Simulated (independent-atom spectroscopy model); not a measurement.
# HfB₁₂: calculated X-ray and electron spectroscopy data

Density 5.114 g/cm³ (from a DFT-relaxed cell); formula mass 308 g/mol; mass fractions Hf 57.9 %, B 42.1 %.

**Photon attenuation.** Calculated by the mixture rule from the Elam, Ravel and Sieber tables (narrow beam).

| hν (keV) | μ/ρ (cm²/g) | half-value layer (mm) | photo (%) | coherent (%) | incoherent (%) |
| --- | --- | --- | --- | --- | --- |
| 5 | 300.2 | 0.00451 | 98.5 | 1.4 | 0.0 |
| 7.78 | 98.64 | 0.0137 | 96.7 | 3.2 | 0.1 |
| 8.048 | 90.57 | 0.0150 | 96.5 | 3.4 | 0.1 |
| 20 | 35.38 | 0.0383 | 96.4 | 3.3 | 0.3 |
| 30 | 12.24 | 0.111 | 93.5 | 5.6 | 0.9 |
| 32.2 | 10.16 | 0.133 | 92.8 | 6.1 | 1.2 |
| 100 | 2.463 | 0.550 | 91.1 | 4.1 | 4.7 |
| 300 | 0.2184 | 6.21 | 52.8 | 6.4 | 40.8 |
| 307 | 0.2103 | 6.44 | 51.6 | 6.4 | 42.0 |
| 356 | 0.1679 | 8.07 | 44.0 | 6.0 | 50.0 |

**Electron-excited X-ray lines.** Line intensities are computed for a thin foil, without absorption or detector efficiency. Only a fixed set of main lines is modelled (Kα, Kβ; from Sc Lℓ, Lη, Lα, Lβ1-4,6,15, Lγ1-3; from Gd Mα and Mβ, which are rough), and Siegbahn partners within 80 eV are merged at their weighted mean. Lines under 0.5 % are left out.

Conditions: 100 keV beam, spectrum up to 10 keV.

| energy (keV) | assignment | relative intensity |
| --- | --- | --- |
| 0.183 | B Kα1,2 | 100.0 |
| 1.645 | Hf Mα1,2 | 45.9 |
| 1.699 | Hf Mβ | 13.6 |
| 6.960 | Hf Lℓ | 1.0 |
| 7.893 | Hf Lα1,2 | 22.1 |
| 8.905 | Hf Lβ4 | 1.8 |
| 9.023 | Hf Lβ1 | 9.3 |
| 9.163 | Hf Lβ3 | 2.3 |
| 9.346 | Hf Lβ2,15 | 3.8 |

**Core-loss edges.** Calculated core-loss signals from Born partial cross sections, each subshell integrated from its own tabulated edge; fine structure, white lines and giant resonances are missing. Listed are K, p, d and f edges from 35 to 3200 eV; where a pair is split by more than 0.35 of the window only the lower edge is given, and overlap of windows is ignored.

Conditions: 300 keV beam, collection semi-angle 50 mrad, window 100 eV.

```tsv
edge (eV)	assignment	relative intensity	cross section (b)
38	Hf O2	44.0	60500
188	B K	100.0	11400
212	Hf N4,5	5.6	7750
381	Hf N3	1.3	1730
1662	Hf M5	0.41	567
2107	Hf M3	0.098	134
```

**Photoelectron survey.** Peak areas are calculated for a homogeneous solid (computed cross sections, dipole angular factors, TPP-2M paths, tabulated binding energies of the elements, no chemical shifts). The TPP-2M gap parameter is set to 0, which shortens the paths if the solid is an insulator. At this photon energy non-dipole terms are ignored and TPP-2M is extrapolated. Listed are full shells bound by more than 14 eV, with kinetic energy above 150 eV and area above 1 % of the strongest (a doublet is listed only if both partners pass the cuts on binding and kinetic energy, and then whole if its stronger partner passes 1 %); Auger lines and the 2s levels of N, O and F are left out, and shallow levels are bands in real solids.

Conditions: photon energy 9251.7 eV, 60° between source and analyser.

```tsv
binding energy (eV)	assignment	relative intensity
29.9	Hf 5p3/2	3.7
38.0	Hf 5p1/2	2.3
64.2	Hf 5s	2.8
188.0	B 1s	4.1
211.5	Hf 4d5/2	13.1
220.0	Hf 4d3/2	10.1
380.7	Hf 4p3/2	26.3
438.2	Hf 4p1/2	15.7
538.0	Hf 4s	15.4
1662.0	Hf 3d5/2	58.6
1716.0	Hf 3d3/2	44.3
2107.0	Hf 3p3/2	100.0
2365.0	Hf 3p1/2	56.5
2601.0	Hf 3s	47.9
```
